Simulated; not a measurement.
## antiAuCu3-structured Ac3Mn

Computed with an electronic-structure code (plane waves, PAW, 600 eV cutoff): PBEsol, scalar-relativistic, collinear spin, Γ-centred 6×6×6 mesh, 0.05 eV Gaussian smearing; PAW files: the program's generated set soft_2.

```
CELL_PARAMETERS angstrom
5.18882 0.00000 0.00000
0.00000 5.18882 0.00000
0.00000 0.00000 5.18882
ATOMIC_POSITIONS crystal
Ac 0.00000 0.50000 0.50000
Ac 0.50000 0.50000 0.00000
Ac 0.50000 0.00000 0.50000
Mn 0.00000 0.00000 0.00000
```

This is a trial structure made by placing the elements on a prototype's sites, so it needn't be the stable form.

Magnetic state: ferromagnetic, site spin moments Mn 4.39 μB.

Path: Γ–X–M–Γ–R–X | R–M, with Γ = (0.000, 0.000, 0.000), X = (0.000, 0.500, 0.000), M = (0.500, 0.500, 0.000), R = (0.500, 0.500, 0.500) in reciprocal vectors of the calculation's cell.

Question: Is it a metal or an insulator, and if it has a gap, where are the band edges on this path?

Answer: A metal: bands cross the Fermi level.

Bands as a text map, energy in eV from the Fermi level (dashes), each leg drawn with the same width, + spin up, o spin down, # both:
```
  2.86 | ++o#o###   +##o# # + +++#    + o###   +++###
  2.57 |   +   #o  oo##### oo  o       ++ o#      +##
  2.29 |oooo+# oo####+ #+ o ooo   #o#ooo ++o##oo #o  
  2.00 |+ ooo########o#+ ++##+++o o+ +#   ##  ++#  ##
  1.71 |o###oo##o++++++o   o#oo + +###oooo+########++
  1.43 |  o+++ ###     +oo##  +o ##  o##o+## oo ++o  
  1.14 |ooooo ++++ooo # o#o#ooooo#o#+#o###++++#o  +##
  0.86 |  o ooo  #+oo#o##o+oo oo o##o###o#  oo##ooooo
  0.57 |   oo#oooo###ooo##o    +##oo  #o#ooo   ##oooo
  0.29 |    +o   oo######o      +o    ## o      +#o##
  0.00 |---+--oooo#oo##o-++-------o----+o##o------+##
 -0.29 |+++++#####o +o #oo +++++#++    #o ##     +o  
 -0.57 |++++##### ##o  o###++++   +   +o  o#    + +o 
 -0.86 |   #oo    #####+##oo   #o#      ##     + o +#
 -1.14 |oooo+   o#   ### ooooooo# o+++#+### ++++#+###
 -1.43 |  o  +##+   #  +# oo   o   +  +#   #   ooo   
 -1.71 |oooooo     # oo  #  ooo   +o ooo+    ooo   oo
 -2.00 |     #o   #oo  o        #ooooo  o+  oo    o  
 -2.29 |    # +oo#      o #    o +      oooo     o   
 -2.57 |   #   ##++++++++  #   + #     o++##    #++++
 -2.86 |o##+++#++++++++++#++#o#+++#+++#++++++++#+++++
 -3.14 |+++++o++++      +  +++++o  ###++++++###+ +   
 -3.43 |                 +o      ++   +        ++    
 -3.71 |    o+                  +  +++      +++      
 -4.00 |   o+             +o   o                     
 -4.29 |  o+               +o o+                     
 -4.57 |oo+                  o+                      
 -4.86 |++                  ++                       
        Γ      X      M      Γ      R      XR       M
```

These numbers lack spin–orbit coupling. The run wasn't fully tested for a lower electronic state. Site moments are of spin, integrated over atomic spheres. Only parallel moments were tried, so the real magnetic order may be another.

Time and hardware: the run behind this (4 atoms in its input, 3 SCF iterations) needed 51 s (wall time) on 4 threads (processor not recorded). The program was a development build.
